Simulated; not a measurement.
NiGe:
```cif
data_Ge4Ni4
_chemical_formula_sum 'Ni4 Ge4'
_space_group_name_H-M_alt 'Pnma'
_space_group_IT_number 62
_space_group_name_Hall '-P 2ac 2n'
_cell_length_a 5.28395
_cell_length_b 3.46777
_cell_length_c 5.72049
_cell_angle_alpha 90.000
_cell_angle_beta 90.000
_cell_angle_gamma 90.000
loop_
_atom_site_label
_atom_site_type_symbol
_atom_site_symmetry_multiplicity
_atom_site_Wyckoff_symbol
_atom_site_fract_x
_atom_site_fract_y
_atom_site_fract_z
_atom_site_occupancy
Ni1 Ni 4 c 0.00732 0.25000 0.81066 1
Ge1 Ge 4 c 0.18867 0.25000 0.40980 1
```

Relaxed with PBEsol.

Task: Decompose the optical modes at the zone centre into irreducible representations, and say which are infrared and Raman allowed.

Result: Point group mmm: Γ_opt = 4Ag + 2Au + 2B1g + 3B1u + 4B2g + B2u + 2B3g + 3B3u. Infrared: B1u, B2u, B3u. Raman: Ag, B1g, B2g, B3g.

Task: Assign frequencies (DFPT, PBEsol in a plane-wave PAW code).

Result: B1g 105, B1u 143, Ag 144, B2g 156, Ag 160, Au 161, B3u 168, B3g 170, Au 187, B3u 202, Ag 202, B3g 206, B2g 224, B1u 225, B2g 227, B2u 244, B1g 254, B3u 265, Ag 266, B2g 280, B1u 280 cm⁻¹.

Subscripts of B labels follow the axes of the standard setting.

The PBEsol relaxation kept the symmetry of its start; of distortions, only those at the zone centre were tested. No spin polarisation was allowed. As this level gives no gap, phonon frequencies hold no LO–TO term and depend on the k-mesh and smearing (Fermi–Dirac, 0.1 eV here).

Potentials: the later of the program's two PAW sets.
